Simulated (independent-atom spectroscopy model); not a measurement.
## X-ray reflectivity of Ru / BaTiO₃ / AlAs / GaAs / GaN

Calculated: specular X-ray reflectivity by Parratt recursion with Névot-Croce roughness and Henke factors; no beam divergence or background; θ is the grazing angle of incidence, not 2θ. Photon energy 10000 eV; layers from the top.

```tsv
layer	density (g/cm³)	thickness (nm)	roughness of its top (nm)
Ru	11.27	13.3	0.62
BaTiO₃	5.86	10.1	0.52
AlAs	3.55	4.06	0.37
GaAs	5.24	18.3	0.32
GaN	6.15	substrate	0.11
```

| θ (°) | log₁₀ R |
| --- | --- |
| 0.07 | -0.01 |
| 0.09 | -0.01 |
| 0.11 | -0.01 |
| 0.13 | -0.02 |
| 0.15 | -0.02 |
| 0.17 | -0.02 |
| 0.19 | -0.03 |
| 0.21 | -0.03 |
| 0.23 | -0.04 |
| 0.25 | -0.05 |
| 0.27 | -0.05 |
| 0.29 | -0.07 |
| 0.31 | -0.08 |
| 0.33 | -0.12 |
| 0.35 | -0.19 |
| 0.37 | -0.28 |
| 0.39 | -0.43 |
| 0.41 | -0.68 |
| 0.43 | -1.15 |
| 0.45 | -2.22 |
| 0.47 | -1.53 |
| 0.49 | -1.27 |
| 0.51 | -1.30 |
| 0.53 | -1.40 |
| 0.55 | -1.56 |
| 0.57 | -1.81 |
| 0.59 | -1.95 |
| 0.61 | -1.99 |
| 0.63 | -2.26 |
| 0.65 | -2.92 |
| 0.67 | -2.85 |
| 0.69 | -2.49 |
| 0.71 | -2.31 |
| 0.73 | -2.16 |
| 0.75 | -2.12 |
| 0.77 | -2.25 |
| 0.79 | -2.51 |
| 0.81 | -2.71 |
| 0.83 | -2.88 |
| 0.85 | -3.29 |
| 0.87 | -3.68 |
| 0.89 | -3.35 |
| 0.91 | -3.26 |
| 0.93 | -3.26 |
| 0.95 | -3.10 |
| 0.97 | -3.01 |
| 0.99 | -3.09 |
| 1.01 | -3.17 |
| 1.03 | -3.10 |
| 1.05 | -3.08 |
| 1.07 | -3.27 |
| 1.09 | -3.72 |
| 1.11 | -4.40 |
| 1.13 | -5.22 |
| 1.15 | -4.25 |
| 1.17 | -3.65 |
| 1.19 | -3.43 |
| 1.21 | -3.50 |
| 1.23 | -3.79 |
| 1.25 | -4.02 |

The reflectivity stays below one half from 0.39° on. Away from its ends the grid shows 5 minima deeper than 0.02 in log₁₀ R, and log₁₀ R is -4.0 at 1.25°. Above the critical angle this step would barely resolve the fastest fringes.
